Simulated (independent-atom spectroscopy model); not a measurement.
X-ray reflectivity of MoSe₂ / B₄C / HfO₂ / SiC

Model calculation of the specular X-ray reflectivity by Parratt recursion with Névot-Croce roughness and Henke factors; no beam divergence or background; θ is the grazing angle of incidence, not 2θ. Photon energy 8047.8 eV; layers from the top.

```
layer  density (g/cm³)  thickness (nm)  roughness of its top (nm)
MoSe₂             6.62             3.5                       0.28
  B₄C             2.31            1.77                       0.59
 HfO₂              9.4            11.5                       0.59
  SiC             3.21       substrate                        0.3
```

```csv
θ (°),log₁₀ R
0.1,-0.01
0.15,-0.02
0.2,-0.03
0.25,-0.04
0.3,-0.08
0.35,-0.17
0.4,-0.51
0.45,-1.50
0.5,-1.52
0.55,-1.69
0.6,-2.45
0.65,-2.00
0.7,-1.64
0.75,-1.64
0.8,-1.88
0.85,-2.31
0.9,-2.48
0.95,-2.30
1,-2.27
1.05,-2.47
1.1,-2.96
1.15,-4.04
1.2,-4.00
1.25,-3.64
1.3,-3.89
1.35,-4.23
1.4,-3.70
1.45,-3.43
1.5,-3.46
1.55,-3.78
1.6,-4.24
1.65,-3.88
1.7,-3.56
1.75,-3.52
1.8,-3.71
1.85,-4.21
1.9,-4.74
1.95,-4.27
2,-4.07
2.05,-4.20
```

The reflectivity stays below one half from 0.4° on. Away from its ends the grid shows 6 minima deeper than 0.02 in log₁₀ R, and log₁₀ R is -4.2 at 2.05°.
